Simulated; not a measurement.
Each is relaxed and computed with PBEsol in a plane-wave PAW code. Which is the only one with a gap?
A) MgCu2SiS4, Pmn2_1 (Pearson symbol oP16)
B) Si2Mo, MoSi2 or CaC2 type
C) TiSi2, Cmcm (Si on 4c, Si on 4c, Ti on 4c)
D) Si2W, Fddd (Si on 16f, W on 8a)

A, MgCu2SiS4, Pmn2_1 (Pearson symbol oP16). MgCu2SiS4: gap 1.73 eV (direct); TiSi2: metal; Si2Mo: metal; Si2W: metal. Constructed cells (a structure type filled with these elements, in neither database checked): Si2W, Fddd (Si on 16f, W on 8a). Not the usual ambient phase: TiSi2, Cmcm (the metastable C49 type; the usual phase is C54, Fddd); Si2W, Fddd (Si on 16f, W on 8a). Standing as an ambient phase not checked: MgCu2SiS4, Pmn2_1 (Pearson symbol oP16). All cells were relaxed under the symmetry of their starts (and spin orders); stability against distortions was not tested throughout. Rows with no word on spin ran without spin polarisation. Spin–orbit coupling is left out wherever it is not named.

Potentials: the later of the program's two PAW sets.
